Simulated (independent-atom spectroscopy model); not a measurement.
**Rb₃NiF₇: X-ray fluorescence**

Material: Rb₃NiF₇, density 4.079 g/cm³ (from a DFT-relaxed cell). Calculated with the Sherman equation for a thick sample under monochromatic light: primary fluorescence only, ideal detector. Only a fixed set of main lines is modelled (Kα, Kβ; from Sc Lℓ, Lη, Lα, Lβ1-4,6,15, Lγ1-3; from Gd Mα and Mβ, which are rough), and Siegbahn partners within 80 eV are merged at their weighted mean. Lines under 1 keV or 0.3 % are left out.

Input settings:

```yaml
task: "xrf"
elements: ["Rb", "Ni", "F"]
counts: [3, 1, 7]
density: 4.079   # g/cm^3
photon_energy: 15.0   # keV
incidence_angle: 60   # deg
take_off_angle: 40   # deg
```

Conditions: 15 keV photons, incidence 60°, take-off 40° from the surface.

| energy (keV) | assignment | relative intensity | depth (μm) |
| --- | --- | --- | --- |
| 7.472 | Ni Kα1,2 | 100.0 | 15 |
| 8.265 | Ni Kβ1,3 | 17.0 | 19 |

The depth is the 1/e sampling depth of each line in this geometry.

No peak is listed for Rb, F: its lines are not excited, lie outside the range or fall under the cut.
